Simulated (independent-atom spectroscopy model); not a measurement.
## ErMgGa: electron backscattering and penetration

Material: ErMgGa, density 6.648 g/cm³ (from a DFT-relaxed cell). Monte Carlo simulation with 6000 electron tracks, free-atom Dirac elastic cross sections and the Joy-Luo stopping power; no straggling, secondaries or channelling.

Beam tilt 70° from the normal.

```csv
beam (keV),backscatter coefficient,mean exit energy / beam energy,depth holding 99 % of tracks (nm),median deposition depth (nm),radius holding 90 % of exits (nm)
2,0.60,0.76,39,7.5,25
10,0.64,0.83,420,100,240
25,0.65,0.85,1800,470,990
```

Run: 0.74 s of CPU time on 1 thread of Intel(R) Xeon(R) Processor @ 2.60GHz (shared host), peak memory 0.87 GiB.
